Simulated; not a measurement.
In r²SCAN in a plane-wave PAW code, CdS in the rock salt structure (Fm-3m) relaxes to a = 5.453 Å. S has 6 nearest neighbours from 2.73 Å (octahedral); Cd has 6 nearest neighbours from 2.73 Å (octahedral). Against the elements it lies at -0.73 eV/atom, with no fitted shifts.

It is gapped at this level: 0.75 eV (indirect). Electrons at the band edge weigh 0.19, 0.19, 0.40 mₑ (principal values).

The bulk modulus is 82.3 GPa. The relaxed-ion elastic constants in GPa are C11 = 137, C12 = 55.2, C44 = 37.3. The elastic constants imply a Debye temperature near 312 K.

This is a known high-pressure phase of the composition, computed here at zero pressure and temperature. The cell was relaxed with r²SCAN under the symmetry of its start; whether a distortion lowers the energy is not shown. The references are the lowest solids computed at this level, not always the standard phases. Scalar-relativistic: spin–orbit coupling is off unless named, which matters more the heavier the elements.

Potentials: the later of the program's two PAW sets.
